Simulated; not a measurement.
HfSiO:
```cif
data_Hf2O2Si2
_chemical_formula_sum 'Hf2 Si2 O2'
_space_group_name_H-M_alt 'P4/nmm :1'
_space_group_IT_number 129
_space_group_name_Hall 'P 4ab 2ab -1ab'
_cell_length_a 3.27050
_cell_length_b 3.27050
_cell_length_c 7.17595
_cell_angle_alpha 90.000
_cell_angle_beta 90.000
_cell_angle_gamma 90.000
loop_
_space_group_symop_operation_xyz
  'x, y, z'
  '-y+1/2, x+1/2, z'
  '-x, -y, z'
  'y+1/2, -x+1/2, z'
  'x+1/2, -y+1/2, -z'
  '-y, -x, -z'
  '-x+1/2, y+1/2, -z'
  'y, x, -z'
  '-x+1/2, -y+1/2, -z'
  'y, -x, -z'
  'x+1/2, y+1/2, -z'
  '-y, x, -z'
  '-x, y, z'
  'y+1/2, x+1/2, z'
  'x, -y, z'
  '-y+1/2, -x+1/2, z'
loop_
_atom_site_label
_atom_site_type_symbol
_atom_site_symmetry_multiplicity
_atom_site_Wyckoff_symbol
_atom_site_fract_x
_atom_site_fract_y
_atom_site_fract_z
_atom_site_occupancy
Hf1 Hf 2 c 0.50000 0.00000 0.30766 1
Si1 Si 2 a 0.00000 0.00000 0.00000 1
O1 O 2 c 0.00000 0.50000 0.39048 1
```

Relaxed at zero pressure with DFT-PBEsol with PAW potentials.

Problem. The volume is lowered by 9 % and shape and atoms relax at that volume. What pressure results, and how do the axes share the change?

Solution. 21.8 GPa; a -3.3 %, b -3.3 %, c -2.6 %; the energy rises by 72 meV/atom.

Problem. Give the new structure.

Solution. 
Space group P4/nmm, origin choice 1 (No. 129); a = b = 3.1616 Å, c = 6.9878 Å, α = β = γ = 90.00°

```
atom  site  symmetry       x       y       z
----  ----  --------  ------  ------  ------
Hf      2c       4mm  0.5000  0.0000  0.3071
Si      2a      -4m2  0.0000  0.0000  0.0000
O       2c       4mm  0.0000  0.5000  0.3870
```

The phase is kept; no other phase was compared at this pressure.

The start of the workflow was typed in or built on a structure type; neither database checked (COD, Materials Project) lists it. Its standing as an ambient phase is unchecked. The cell was relaxed with PBEsol under the symmetry of its start; whether a distortion lowers the energy is not shown. No spin polarisation was allowed. Spin–orbit coupling is left out wherever it is not named.

Potentials: the earlier of the program's two PAW sets. The files were generated under PBE; for other functionals the program regenerates the frozen cores, and for LDA and PBEsol the local potential too.
